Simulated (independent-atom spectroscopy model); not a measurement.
**Eu₂O₃: electron-excited X-ray lines**

Material: Eu₂O₃, density 8.08 g/cm³ (from a DFT-relaxed cell). Line intensities are computed for a thin foil, without absorption or detector efficiency. Only a fixed set of main lines is modelled (Kα, Kβ; from Sc Lℓ, Lη, Lα, Lβ1-4,6,15, Lγ1-3; from Gd Mα and Mβ, which are rough), and Siegbahn partners within 80 eV are merged at their weighted mean. Lines under 0.5 % are left out.

Conditions: 300 keV beam, spectrum up to 10 keV.

Peaks as energy (keV) (assignment, relative intensity): 0.525 (O Kα1,2, 76.2), 5.177 (Eu Lℓ, 4.1), 5.817 (Eu Lη, 1.2), 5.843 (Eu Lα1,2, 100.0), 6.438 (Eu Lβ4, 6.7), 6.457 (Eu Lβ1, 44.6), 6.571 (Eu Lβ3, 9.7), 6.617 (Eu Lβ6, 0.95), 6.844 (Eu Lβ2,15, 16.7), 7.484 (Eu Lγ1, 7.7), 7.784 (Eu Lγ2,3, 3.9).
